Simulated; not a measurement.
# Relaxation of NaPt2

The calculation used DFT PBEsol, scalar-relativistic, plane waves, PAW. (420 eV cutoff, 8×8×8 k-mesh, Gaussian smearing of 0.10 eV, no spin polarisation)

What was changed: biaxial strain in the a-b plane, c and atoms relaxed: -6.0 %.

Spin–orbit coupling is left out, which can shift energies with elements as heavy as these.

Command:

```bash
dft run input.yaml --threads 1 --pin off --max-ram 2560MiB --backend cpu --events-out ev --progress --plain --runs-dir out
```

Input:

```yaml
crystal:
  lattice:
    - [0.0, 3.5147558443, 3.5147558443]
    - [3.5147558443, 0.0, 3.5147558443]
    - [3.7540583699, 3.7540583699, -0.2393025256]
  atoms:
    - { symbol: Na, position: [0.7513619788, 0.7513619788, 0.7459140635] }
    - { symbol: Na, position: [0.4986380212, 0.4986380212, 0.5040859365] }
    - { symbol: Pt, position: [0.125, 0.125, 0.125] }
    - { symbol: Pt, position: [0.625, 0.125, 0.125] }
    - { symbol: Pt, position: [0.125, 0.125, 0.625] }
    - { symbol: Pt, position: [0.125, 0.625, 0.125] }
basis:
  ecutwfc: 420
kpoints:
  mp_grid: { grid: [8, 8, 8] }
hamiltonian:
  xc: pbesol
scf:
  occupations: { method: gaussian, width: 0.1 }
output:
  forces: true
  stress: true
  eigenvalues: true
  write_density: true
  write_potential: true
  elf: true
  volumetric_format: npy
relax:
  adjacent_minimum: "off"
  f_tol: 0.008
  max_steps: 40
  cell: { stress_tol: 0.015, fix: [a, b, gamma] }
```

F is the free energy. Steps run on the plane waves of an earlier cell, but the last one, and at times one on the way, on a freshly chosen basis, so a repeated geometry can differ a little in energy. The held parts of the cell keep their stress, so P needn't end at zero.

Steps:

```tsv
step	F − F(1) (eV)	largest force component (eV/Å)	V (Å³/atom)	P (GPa)
1	0.0000	0.021	15.951	17.78
2	-0.0005	0.005	16.028	16.91
3	-0.0009	0.000	15.996	17.27
4	-0.0010	0.000	15.996	17.27
5	-0.0010	0.000	15.995	17.28
6	-0.0010	0.000	15.995	17.28
```

Relaxed structure:

```xyz
6
Lattice="0.0000 3.5148 3.5148 3.5148 0.0000 3.5148 3.7611 3.7611 -0.2463" Properties=species:S:1:pos:R:3 pbc="T T T"
Na    5.4405    5.4405    5.1037
Na    3.6543    3.6543    3.3753
Pt    0.9095    0.9095    0.8479
Pt    0.9095    2.6669    2.6053
Pt    2.7900    2.7900    0.7247
Pt    2.6669    0.9095    2.6053
```

Symmetry: R-3m, No. 166, trigonal system. The conventional cell has a = 4.971 Å, b = 4.971 Å, c = 13.455 Å, α = 90.00°, β = 90.00°, γ = 120.00°. Around Na (site symmetry 3m) lie 12 Pt at 2.92 to 3.12 Å and 3 Na at 3.06 Å. Pt (site symmetry 2/m) has 6 Pt at 2.49 to 2.66 Å as nearest neighbours. Around Pt (site symmetry -3m) lie 6 Pt at 2.66 Å and 6 Na at 2.92 Å.

The run converged. The run took 100 s on 1 thread of Arm Neoverse V2 (shared host), peak memory 0.53 GiB.